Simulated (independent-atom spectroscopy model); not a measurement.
Calculated: refractive index n = 1 − δ + i β from Henke atomic scattering factors, independent atoms; the tables cover 30 eV to 30 keV.

The intended calculation: RbAuBr₃, density 5.114 g/cm³, photon energy 6403.8 eV.

Problem. This was typed. What does the program do?

```yaml
formula: Rb3AuBr
density: 5.114   # g/cm3
photon_energy: 6403.8   # eV
```

Solution. It runs and returns δ = 2.144e-05, β = 1.972e-06. The atom counts were typed in reverse order, Rb₃AuBr for RbAuBr₃. The sound input gives δ = 2.146e-05 and β = 1.932e-06.
